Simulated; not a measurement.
TaN in space group Pm-3m (No. 221; Ta on 3c, N on 3d) at seven volumes, DFT-PBEsol with PAW potentials, scaled uniformly. One row is withheld.

```tsv
V (Å³/atom)	P (GPa)
11.339	33.67
11.712	20.56
12.086	9.48
12.460	0.00
12.834	-8.16
13.208	?
13.582	-21.20
```

### Question
Fit the shown pressures and predict the withheld one.

### Answer
P = (3/2)B₀(x^(7/2) − x^(5/2))[1 + (3/4)(B′ − 4)(x − 1)] with x = (V₀/V)^(2/3). Least squares on the six rows gives V₀ = 12.459 Å³/atom, B₀ = 293 GPa, B′ = 4.16. At V = 13.208, x = 0.9618 and P = -15.15 GPa. The run itself gave -15.19 GPa.

The start of the workflow was typed in or built on a structure type; neither database checked (COD, Materials Project) lists it. It is not the phase stable at ambient conditions, which is hexagonal (ε-TaN), nor the metastable rocksalt phase. The PBEsol relaxation kept the symmetry of its start; of distortions, only those at the zone centre were tested. The run is not spin-polarised. Scalar-relativistic: spin–orbit coupling is off unless named, which matters more the heavier the elements.

Potentials: the earlier of the program's two PAW sets. The files were generated under PBE; for other functionals the program regenerates the frozen cores, and for LDA and PBEsol the local potential too.
